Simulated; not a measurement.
YPd3:
```xyz
4
Lattice="4.1282 0.0000 0.0000 0.0000 4.1282 0.0000 0.0000 0.0000 4.1282" Properties=species:S:1:pos:R:3 pbc="T T T"
Y      0.0000     0.0000     0.0000
Pd     0.0000     2.0641     2.0641
Pd     2.0641     0.0000     2.0641
Pd     2.0641     2.0641     0.0000
```

Relaxed with PBE. Special points in fractions of this cell's reciprocal vectors: Γ (0.000, 0.000, 0.000); X (0.000, 0.500, 0.000); M (0.500, 0.500, 0.000); R (0.500, 0.500, 0.500).

**Question.** List the band energies nearest the Fermi level at these points for PBE in a plane-wave PAW code.

**Answer.** In eV from the Fermi level; about four levels below and three above (degenerate sets whole), none deeper than 8.9 eV; points with the same levels are listed once.

| k | below | above |
|---|---|---|
| Γ | -0.47 -0.04 -0.04 -0.04 | 3.53 3.53 3.53 |
| X | -1.51 -1.36 -0.82 -0.04 | 2.25 2.25 2.83 |
| M | -1.72 -1.72 -1.53 -1.24 -0.67 | 1.94 1.94 3.00 3.00 |
| R | -1.85 -1.85 -0.35 -0.35 -0.35 | 0.89 1.78 1.78 1.78 |

Space group Pm-3m (Cu3Au type). The workflow started from an entry of the Crystallography Open Database (COD). Its standing as an ambient phase is unchecked. The cell was relaxed with PBE under the symmetry of its start; its stability against distortions is not shown here. The run is not spin-polarised. Spin–orbit coupling is left out wherever it is not named.

Potentials: the later of the program's two PAW sets.
